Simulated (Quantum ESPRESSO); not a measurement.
```xyz
3
Lattice="3.9701 0.0000 0.0000 -1.9851 3.4382 0.0000 0.0000 0.0000 16.1000" Properties=species:S:1:pos:R:3 pbc="T T T"
Br     1.9851     1.1461     1.5517
Br     0.0000     2.2922    -1.5517
Cd     0.0000     0.0000     0.0000
```

The layer was cut from Materials Project entry mp-568690 and relaxed with PBEsol in a cell 16.1 Å high, with the Coulomb interaction truncated along z.

Q: What does norm-conserving PBEsol (Quantum ESPRESSO, 102 Ry, without SOC) give for the electronic structure near the Fermi level?

A: The PBEsol gap is direct, 3.33 eV at Γ. The valence-band maximum lies 7.19 eV below the vacuum level. Spin-orbit splittings are left out.

This is a model layer cut from the bulk structure; whether it is stable on its own was not checked.
